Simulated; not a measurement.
NdTe:
```
CELL_PARAMETERS angstrom
      0.00000     3.26588     3.26588
      3.26588     0.00000     3.26588
      3.26588     3.26588     0.00000
ATOMIC_POSITIONS crystal
  Nd 0.00000 0.00000 0.00000
  Te 0.50000 0.50000 0.50000
```
The run started spin-polarised and ended ferromagnetic.

This is the r²SCAN-relaxed structure.

Task: All from DFT-r²SCAN with PAW potentials, unless another level is named. Estimate the electronic character.

Result: metallic (no gap).

Task: And the density of states at the Fermi level?

Result: 1.5 states/eV per atom (mean over ±0.08 eV).

Space group Fm-3m (rock salt). The workflow started from a Materials Project entry (that database holds measured and hypothetical structures alike); the Crystallography Open Database files this formula in space group No. 225, but the cells were not matched. Whether it is the stable phase at ambient conditions was not checked. The cell keeps a stress of up to 0.3 GPa. The cell was relaxed with r²SCAN under the symmetry of its start; its stability against distortions is not shown here. The final state is ferromagnetic, the only order run, not a proven ground state. The cell computed holds one magnetic atom, so no antiferromagnetic order was within reach. The 4f shell is in the valence, and the state reached may lie above the lowest one. The electronic state reached breaks the cubic symmetry of the cell (shear stress of 0.14 GPa). Other orbital occupations within this spin state were not tried. No Hubbard U is applied. Scalar-relativistic: spin–orbit coupling is off unless named, which matters more the heavier the elements.

Potentials: the later of the program's two PAW sets.
